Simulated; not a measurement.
## Property card for Ni3Ge

Ni₃Ge (Cu3Au type, Pm-3m), a = 3.5327 Å, b = 3.5327 Å, c = 3.5327 Å, α = 90.00°, β = 90.00°, γ = 90.00°.

Space group Pm-3m (No. 221), Cu3Au type; conventional cell a = b = c = 3.5327 Å, α = β = γ = 90.00°.

Method: r²SCAN (plane waves, PAW). Geometry: relaxed at this level of theory. Other levels are named where they apply.

**Cell and energy**

```json
{
  "volume_per_atom": "11.02 Å³",
  "density": "9.37 g/cm³",
  "Formation energy from the elements (no fitted shifts)": "-0.25 eV/atom"
}
```

**Electronic structure**

```json
{
  "electronic_character": "metallic (no gap)",
  "Density of states at the Fermi level": "0.56 states/eV per atom (mean over ±0.08 eV)",
  "Gap with spin–orbit coupling": "none (metallic)",
  "Z2 indices with spin–orbit coupling, of the lowest bands (as many as there are electrons)": "0;(111) (formal only: in a metal these bands are not all filled, so this marks no topological insulator)"
}
```

**Mechanics**

```json
{
 "Bulk modulus (Birch–Murnaghan fit)": "215 GPa",
 "Pressure derivative B′": "4.9",
 "Elastic constants (relaxed ions, GPa)": "C11 = 316, C12 = 164, C44 = 119",
 "mechanical_stability": "stable (all eigenvalues of C positive)",
 "hill_bulk_and_shear_moduli": "215 and 99.7 GPa",
 "Young's modulus": "259 GPa",
 "Poisson's ratio": "0.30",
 "debye_temperature_from_the_elastic_constants": "487 K"
}
```

**Phonons**

```json
{
 "highest_zone_centre_frequency": "297 cm⁻¹",
 "zone_centre_stability": "no imaginary mode at Γ"
}
```

**Charges**

```json
{
 "bader_charges": "Ni -0.08, Ge +0.23 e"
}
```

The workflow started from a Materials Project entry (that database holds measured and hypothetical structures alike); the Crystallography Open Database copy checked does not list it. Whether it is the stable phase at ambient conditions was not checked. Symmetry was held in the r²SCAN relaxation. No spin polarisation was allowed. As this level gives no gap, shear constants depend on the k-mesh and smearing (Fermi–Dirac, 0.1 eV here). As this level gives no gap, phonon frequencies hold no LO–TO term and depend on the k-mesh and smearing (Fermi–Dirac, 0.1 eV here). The references are the lowest solids computed at this level, not always the standard phases. Spin–orbit coupling is left out wherever it is not named.

Potentials: the later of the program's two PAW sets.
